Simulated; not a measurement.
## Power factor against the floor of heat conduction

Candidates compared on computed values. The figure of merit zT = S²σT/(κ_e + κ_L) asks for a large power factor and a small lattice thermal conductivity.

The reference row is Si. p-type doping of 1e19 cm⁻³, T = 300 K, cubic crystals. Assumed for all rows: τ = 20 fs, κ_L = 2 times the amorphous limit, Lorenz number 2.0×10⁻⁸ WΩ/K².

**Data**

Methods, by column: gap, Seebeck coefficient, power factor at 10 fs: PBEsol with spin–orbit coupling, rigid bands, constant relaxation time, 300 K; summed sound speed, volume per atom: r²SCAN, elastic tensor and relaxed cell. Band-transport values of all rows: cell and atoms relaxed with PBEsol.

Model: power factor = value at 10 fs × τ/10 fs; σ = power factor/S²; κ = 2 × 0.5567 (v_l + 2v_t)/V^(2/3) + LσT, with LσT = 6.0×10⁻⁴ σ; zT = 0.03 × power factor/κ in these units.

| crystal | E_g (eV) | S (μV/K) | power factor at 10 fs (μW/(cm·K²)) | v_l + 2v_t (km/s) | V (Å³/atom) | power factor (μW/(cm·K²)) | σ (S/cm) | κ total (W/(m·K)) | zT |
|---|---|---|---|---|---|---|---|---|---|
| Si (diamond type), reference | 0.45 | 316 | 7.96 | 19.9 | 20.17 | 15.92 | 159.4 | 3.086 | 0.15 |
| MgSe (zinc blende) | 2.39 | 406 | 3.21 | 9.4 | 26.29 | 6.420 | 38.95 | 1.207 | 0.16 |
| ZnSe (zinc blende) | 1.11 | 297 | 3.74 | 9.3 | 22.73 | 7.480 | 84.80 | 1.341 | 0.17 |
| InP (zinc blende) | 0.54 | 317 | 5.06 | 10.3 | 25.76 | 10.12 | 100.7 | 1.375 | 0.22 |
| CdSe (zinc blende) | 0.36 | 305 | 3.41 | 6.9 | 28.84 | 6.820 | 73.31 | 0.861 | 0.24 |
| SrTe (rock salt) | 1.29 | 254 | 3.71 | 8.1 | 37.69 | 7.420 | 115.0 | 0.871 | 0.26 |
| CdTe (zinc blende) | 0.38 | 265 | 3.63 | 6.4 | 35.25 | 7.260 | 103.4 | 0.725 | 0.30 |

Runs started from generated or typed cells of the structure named: Si (for some of its values); MgSe (zinc blende) (for some of its values); ZnSe (for some of its values); InP (for some of its values); CdSe (for some of its values); CdTe (for some of its values). No claim is made that these are known or stable phases: MgSe (zinc blende). Spin–orbit coupling is left out unless named.

**Worked example**

For CdTe, step by step:

- power factor: 3.63 × 20/10 = 7.260 μW/(cm·K²)
- σ = 10⁶ × 7.260/(265)² = 103.4 S/cm
- κ = 2 × 0.5567 × 6.4/35.25^(2/3) + 6.0×10⁻⁴ × 103.4 = 0.725 W/(m·K)
- zT = 0.03 × 7.260/0.725 = 0.30

**Result**

Ranking by zT, highest first: CdTe (0.30 ± 0.052) ≈ SrTe (0.26 ± 0.044) ≈ CdSe (0.24 ± 0.042) ≈ InP (0.22 ± 0.039), ZnSe (0.17 ± 0.030) ≈ MgSe (zinc blende) (0.16 ± 0.029) ≈ Si (0.15 ± 0.027). The ± follows from allowances picked for this note (Seebeck coefficient 5 %, power factor at 10 fs 15 %, summed sound speed 3 %, volume per atom 1 %, 10 % for the model), carried to first order and added in quadrature; ≈ joins neighbours closer than their two ± added in quadrature. At the edge of that rule, so that a last digit could turn the call: InP and ZnSe. 4 of the 6 others clearly beat the reference on this figure.

**Caveats**

τ and κ_L are assumptions, so zT ranks band structures and softness and predicts no measured value: such a κ_L supposes heavy alloying or nanostructuring, and stiff single crystals conduct many times more. Whether the doping can be reached is untested. Where several phases of a formula are at hand, those over 0.1 eV/atom above the lowest were not drawn (by r²SCAN where it compared them, else by the largest value; a layered or molecular lowest phase counts only with a dispersion term); other phases could lie lower still. Rows are perfect crystals in the structures named, stable or not; films, defects and interfaces will differ. The rows are a sample and no shortlist: familiar crystals first, some related and some not, whatever their agreement with measurement; tables with many equal figures were not kept. Limits of the draw: cubic crystals, gap of 0.15 to 3.5 eV, |S| over 40 μV/K, heavy elements only with spin–orbit coupling; no unfamiliar magnets, and cubic perovskites only if shown or known to be stable. As a rule kept out of such tables: 4f compounds, open-shell compounds run without a Hubbard term, cells found unstable in the tests at hand, cells close to a higher symmetry, and runs set to a pressure or over 12 % in volume from the crystal's fullest run.
